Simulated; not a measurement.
An input:

Input:
```yaml
crystal:
  lattice:
    - [2.0979559325, -0.7784812281, 18.7884082417]
    - [2.095722582, -6.5501069914, 0.0]
    - [4.1919449784, 0.0, 0.0]
  atoms:
    - { symbol: Bi, position: [0.0053980449, 0.6598204479, 0.1673978311] }
    - { symbol: Bi, position: [0.9946019551, 0.3401795521, 0.8326021689] }
    - { symbol: Bi, position: [0.4932498296, 0.1611942546, 0.1727944218] }
    - { symbol: Bi, position: [0.5067501704, 0.8388057454, 0.8272055782] }
    - { symbol: Bi, position: [0.8468025918, 0.7523211123, 0.2004730414] }
    - { symbol: Bi, position: [0.1531974082, 0.2476788877, 0.7995269586] }
    - { symbol: Bi, position: [0.652281228, 0.2146380502, 0.0664314973] }
    - { symbol: Bi, position: [0.347718772, 0.7853619498, 0.9335685027] }
    - { symbol: Br, position: [0.1874959813, 0.5328340616, 0.1398011656] }
    - { symbol: Br, position: [0.8125040187, 0.4671659384, 0.8601988344] }
    - { symbol: Br, position: [0.6227147982, 0.5082857764, 0.4344266407] }
    - { symbol: Br, position: [0.3772852018, 0.4917142236, 0.5655733593] }
    - { symbol: Br, position: [0.1141963594, 0.9692349561, 0.4582476203] }
    - { symbol: Br, position: [0.8858036406, 0.0307650439, 0.5417523797] }
    - { symbol: Br, position: [0.6892389136, 0.9250193747, 0.6927326825] }
    - { symbol: Br, position: [0.3107610864, 0.0749806253, 0.3072673175] }
kpoints:
  mp_grid: { grid: [2, 5, 7] }
basis: { xc_grid: 2 }
hamiltonian:
  xc: lda
  pseudopotentials: { kind: paw }
scf:
  occupations: { method: gaussian, width: 0.01 }
relax:
  f_tol: 0.002
  max_steps: 60
  cell: { stress_tol: 0.008 }
output: { eigenvalues: true }
```

Q: How many symmetry operations and irreducible k-points will the run report?

A: 2 operations, 36 of 70 k-points.

Q: With a cutoff of 420 eV, how many plane waves at Γ?

A: 10021.

It took roughly 12 core-minutes on shared server cores.

Space group C2/m within a loose tolerance: the cell as typed is very slightly distorted from it and keeps only the identity and inversion exactly. The first step of the workflow began from a Materials Project structure, measured or hypothetical; the Crystallography Open Database files this formula in space group No. 12, but the cells were not matched. Its standing as an ambient phase is unchecked. The LDA relaxation kept the symmetry of its start; its stability against distortions is not shown here. A crystal of weakly bound chains computed without a dispersion correction: the cell and the soft elastic constants depend strongly on that. Spin–orbit coupling is left out wherever it is not named.

Potentials: the later of the program's two PAW sets.

The program is a plane-wave DFT code.
